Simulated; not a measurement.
SiSe2 (SiS2 type, space group Ibam)

```yaml
crystal:
  lattice:
    - [-3.30744, 5.63456, 2.96628]
    - [3.30744, -5.63456, 2.96628]
    - [3.30744, 5.63456, -2.96628]
  atoms:
    - { symbol: Se, position: [0.39015, 0.31084, 0.70100] }
    - { symbol: Se, position: [0.89015, 0.18916, 0.07931] }
    - { symbol: Se, position: [0.10985, 0.81084, 0.92069] }
    - { symbol: Se, position: [0.60985, 0.68916, 0.29900] }
    - { symbol: Si, position: [0.25000, 0.25000, 0.00000] }
    - { symbol: Si, position: [0.75000, 0.75000, 0.00000] }
```

In each cell atom 4 (Se, nearest neighbour Si at 2.302 Å; its periodic images, 5.9 Å or more away, move with it) moves by s·(0.707, 0.707, 0.000) (along Cartesian [110]), the rest being held.

Level of theory: PBE (plane waves to 420 eV, PAW, scalar-relativistic). k mesh 6×6×6 (Γ-centred), Fermi-Dirac smearing 0.05 eV. Energies are smeared free energies. SiSe2 was relaxed with its symmetry unable to fall. SiSe2 is known in this structure of chains, but PBE lacks the dispersion forces between them, so the relaxed cell is too large. The zero of ΔE is the undisplaced structure.

```tsv
s (Å)	ΔE (meV/cell)
-0.460	2277
-0.368	1361
-0.276	713
-0.184	294
-0.092	68
0.000	0
0.092	58
0.184	214
0.276	442
0.368	723
0.460	1037
```

Task: What force constant k = d²E/ds² at s = 0 does the table give?

Result: 15 eV/Å². It is the second difference of the nearest points, corrected with the next pair.

Task: With k = 14.86 eV/Å² from the forces, is the well harmonic out to s = 0.460 Å?

Result: ½ks² = 1572 meV/cell against the computed 1037 meV/cell, so the well is softer than harmonic there.

(For displaced atoms, the force is minus the slope of the energy, and its curvature is a force constant, which sets phonon frequencies.)
